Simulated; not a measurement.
**AcP3 (AuCu3-type structure)**

The computed numbers are results of PBEsol, scalar-relativistic (no spin polarisation) in a plane-wave PAW code at 600 eV, Γ-centred 8×8×8 mesh, 0.05 eV Gaussian smearing. The datasets are the program's generated set soft_2.

```cif
data_structure
_symmetry_space_group_name_H-M 'Pm-3m'
_symmetry_Int_Tables_number 221
_cell_length_a 4.3161
_cell_length_b 4.3161
_cell_length_c 4.3161
_cell_angle_alpha 90.000
_cell_angle_beta 90.000
_cell_angle_gamma 90.000
_cell_volume 80.41
loop_
_atom_site_label
_atom_site_type_symbol
_atom_site_symmetry_multiplicity
_atom_site_Wyckoff_symbol
_atom_site_fract_x
_atom_site_fract_y
_atom_site_fract_z
_atom_site_occupancy
Ac1 Ac 1 a 0.00000 0.00000 0.00000 1
P1 P 3 c 0.00000 0.50000 0.50000 1
```

This is a trial structure made by placing the elements on a prototype's sites, so it needn't be the stable form.

The cell above was scaled in volume, its shape and atoms being fixed by the lattice's symmetry. Energies are counted from the cell above.

Cell and atoms are those of this level's equilibrium.

```csv
V (Å³/atom),ΔE (meV/atom),P from the stress (GPa)
19.297,9.44,3.72
19.699,2.36,1.80
20.101,0.00,0.03
20.503,1.95,-1.59
20.905,7.79,-3.05
```

Question: Do the energies and the pressures agree? Compare −ΔE/ΔV between neighbouring points (1 meV/Å³ = 0.1602 GPa) with the mean of their pressures.

Answer: 
```
interval (Å³/atom)  −ΔE/ΔV (GPa)  mean P (GPa)
    19.30 to 19.70           2.8           2.8
    19.70 to 20.10           0.9           0.9
    20.10 to 20.50          -0.8          -0.8
    20.50 to 20.91          -2.3          -2.3
```
They differ by 0.06 GPa at most.

Question: What do the two routes give for V0, B0 and B0′?

Answer: A third-order Birch–Murnaghan fit of the energies: V0 = 20.11 Å³/atom, B0 = 85 GPa, B0′ = 3.8. A polynomial of P in ln V, with B = −dP/d ln V at P = 0: V0 = 20.11 Å³/atom, B0 = 85 GPa, B0′ = 3.4. B0′ isn't converged to its last digit.

B0·V0 = 85.3 GPa × 20.11 Å³ = 10.71 eV/atom sets the scale: near the minimum ΔE ≈ ½ B0 V0 x², with x = V/V0 − 1, and a pressure of 0.9 GPa squeezes the volume by about 1 %. At the ends of the curve: x = −4.1 % predicts 8.8 meV/atom and the run gives 9.4; x = +3.9 % predicts 8.3 meV/atom and the run gives 7.8. The curve is steeper than the parabola on the compressed side and flatter on the expanded side: the bulk modulus rises with pressure.

Scalar-relativistic only: spin–orbit splittings of the heavy atoms' levels are missing. The run is a metal.

Run times: 5 of the runs behind this (PBEsol single point; inputs of 4 atoms) took 2.1 to 9.5 s of wall time each (median 2.2 s), on 4 threads of Arm Neoverse V2. Launch command: `dft run input.yaml --threads 4 --pin off --max-ram 4096MiB --backend cpu --events-out ev --progress --plain --runs-dir out`. The hosts were shared, so the times are rough. The program was a development build.
